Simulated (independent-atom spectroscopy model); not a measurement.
# X-ray reflectivity of Cu / La / MgO

Simulated: specular X-ray reflectivity by Parratt recursion with Névot-Croce roughness and Henke factors; no beam divergence or background; θ is the grazing angle of incidence, not 2θ. Photon energy 6930.3 eV; layers from the top.

| layer | density (g/cm³) | thickness (nm) | roughness of its top (nm) |
| --- | --- | --- | --- |
| Cu | 8.05 | 13 | 0.92 |
| La | 5.61 | 3.42 | 0.24 |
| MgO | 3.58 | substrate | 0.67 |

| θ (°) | log₁₀ R |
| --- | --- |
| 0.1 | -0.01 |
| 0.15 | -0.01 |
| 0.2 | -0.01 |
| 0.25 | -0.02 |
| 0.3 | -0.03 |
| 0.35 | -0.05 |
| 0.4 | -0.09 |
| 0.45 | -0.22 |
| 0.5 | -0.58 |
| 0.55 | -1.51 |
| 0.6 | -2.03 |
| 0.65 | -1.57 |
| 0.7 | -1.59 |
| 0.75 | -1.84 |
| 0.8 | -2.30 |
| 0.85 | -3.03 |
| 0.9 | -3.18 |
| 0.95 | -2.85 |
| 1 | -2.74 |
| 1.05 | -2.78 |
| 1.1 | -2.95 |
| 1.15 | -3.25 |
| 1.2 | -3.77 |
| 1.25 | -4.98 |
| 1.3 | -4.25 |
| 1.35 | -3.73 |
| 1.4 | -3.56 |
| 1.45 | -3.57 |
| 1.5 | -3.75 |
| 1.55 | -4.10 |
| 1.6 | -4.63 |
| 1.65 | -4.67 |
| 1.7 | -4.31 |
| 1.75 | -4.14 |
| 1.8 | -4.13 |
| 1.85 | -4.25 |
| 1.9 | -4.46 |
| 1.95 | -4.72 |
| 2 | -4.87 |
| 2.05 | -4.83 |
| 2.1 | -4.76 |
| 2.15 | -4.75 |
| 2.2 | -4.81 |
| 2.25 | -4.93 |
| 2.3 | -5.07 |
| 2.35 | -5.19 |
| 2.4 | -5.25 |
| 2.45 | -5.25 |
| 2.5 | -5.25 |
| 2.55 | -5.26 |
| 2.6 | -5.30 |
| 2.65 | -5.36 |
| 2.7 | -5.43 |
| 2.75 | -5.48 |
| 2.8 | -5.51 |
| 2.85 | -5.53 |
| 2.9 | -5.55 |
| 2.95 | -5.58 |
| 3 | -5.61 |
| 3.05 | -5.66 |

The reflectivity stays below one half from 0.5° on. Away from its ends the grid shows 5 minima deeper than 0.02 in log₁₀ R, and log₁₀ R is -5.7 at 3.05°.
